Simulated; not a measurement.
# Two inputs for Sb2Se3

Cell: a computed structure from the Materials Project (it need not be an observed phase), atoms as given.

```
Sb Se
1.0
    12.82303    0.00000    0.00000
     0.00000    3.80836    0.00000
     0.00000    0.00000   15.05570
Sb Se
8 12
Direct
  0.51489 0.25000 0.23859
  0.01489 0.25000 0.26141
  0.48512 0.75000 0.76141
  0.98511 0.75000 0.73859
  0.18713 0.25000 0.05727
  0.81287 0.75000 0.94273
  0.31287 0.75000 0.55727
  0.68713 0.25000 0.44273
  0.67894 0.25000 0.98263
  0.71215 0.25000 0.26997
  0.28785 0.75000 0.73003
  0.32106 0.75000 0.01737
  0.21215 0.25000 0.23003
  0.78785 0.75000 0.76997
  0.53970 0.25000 0.64828
  0.82106 0.75000 0.48263
  0.03970 0.25000 0.85172
  0.17894 0.25000 0.51737
  0.96030 0.75000 0.14828
  0.46030 0.75000 0.35172
```

Sites (sets of like atoms) are named by element and the number of their first atom in this list.

Reference run. The numbers come from a DFT calculation (PBE, plane waves and PAW, scalar-relativistic, 420 eV cutoff, Γ-centred 3×7×2 k-points, Fermi–Dirac smearing 0.02 eV).

(1) The input is changed as follows: `scf.occupations.width`: 0.02 → not typed; `scf.occupations.method`: fermi_dirac → tetrahedron_uncorrected; `total_charge`: not typed → -1. What happens to V_zz (10²¹ V/m²) and η?

Results:

(1) 

```tsv
site	atom	V_zz reference	η reference	V_zz changed	η changed
Sb1	1	-22.1	0.16	-21.1	0.43
Sb5	5	-18.97	0.07	-20.7	0.09
Se9	9	-39.7	0.19	-38.5	0.25
Se10	10	-39.2	0.25	-38.6	0.25
Se15	15	-38.7	0.17	-36.7	0.21
```

The largest change of V_zz is on Se15, from -38.7 to -36.7. The whole tensor moves most on Sb1, by 6.22 along its most changed direction. In per cent, |V_zz| changes by -4 to +9 on Sb, -5 to -1 on Se (all sites that start above 2). Where |V_zz| stays above 0.1, η moves most on Sb1, from 0.16 to 0.43. The changed cell holds a charge of -1 on a uniform background, so it isn't the neutral crystal. It has an odd number of electrons and no spin polarisation, so the extra carrier is shared by both spins and spread out, where a real one carries spin and can localise. The gap no longer holds the Fermi energy in the changed run, so its gradients also hang on the k-mesh and the smearing. SCF iterations: 9 and 10. New warnings: band table not solved further.

On the reference run: Without spin–orbit coupling (the program notes it for Sb) the gradients can shift by some per cent, and by up to a factor of two, as the program warns. With these PAW files V_zz is typically within 2 to 3 % of all-electron values, but misses above 10 % occur on Sb.

Timing: of two timed runs behind this (inputs of 20 atoms), the shorter took 3.9 min of wall time and the longer 4.2 min, on 2 threads of Arm Neoverse N1. Launch command: `dft run input.yaml --threads 2 --pin off --max-ram 5120MiB --backend cpu --events-out ev --progress --plain --runs-dir out`. The hosts were shared, so the times are rough. The program was a development build.
